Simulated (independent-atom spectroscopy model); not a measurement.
## X-ray reflectivity of Al / AlN / CuO / VO₂ / SiO₂

Simulated: specular X-ray reflectivity by Parratt recursion with Névot-Croce roughness and Henke factors; no beam divergence or background; θ is the grazing angle of incidence, not 2θ. Photon energy 6930.3 eV; layers from the top.

```csv
layer,density (g/cm³),thickness (nm),roughness of its top (nm)
Al,2.31,1.95,0.31
AlN,2.98,31.9,0.22
CuO,5.51,30.1,0.76
VO₂,4.04,18.9,0.91
SiO₂,2.2,substrate,0.98
```

(θ (°), log₁₀ R): (0.060, 0.00), (0.070, 0.00), (0.080, -0.01), (0.090, -0.01), (0.100, -0.01), (0.110, -0.01), (0.120, -0.01), (0.130, -0.01), (0.140, -0.01), (0.150, -0.01), (0.160, -0.01), (0.170, -0.01), (0.180, -0.01), (0.190, -0.02), (0.200, -0.02), (0.210, -0.02), (0.220, -0.02), (0.230, -0.02), (0.240, -0.02), (0.250, -0.03), (0.260, -0.03), (0.270, -0.04), (0.280, -0.05), (0.290, -0.08), (0.300, -0.15), (0.310, -0.47), (0.320, -0.42), (0.330, -0.16), (0.340, -0.12), (0.350, -0.14), (0.360, -0.23), (0.370, -0.44), (0.380, -0.63), (0.390, -0.62), (0.400, -0.75), (0.410, -1.19), (0.420, -1.22), (0.430, -0.90), (0.440, -0.87), (0.450, -1.11)

The reflectivity stays below one half from 0.37° on. Away from its ends the grid shows 2 minima deeper than 0.02 in log₁₀ R, and log₁₀ R is -1.1 at 0.45°.
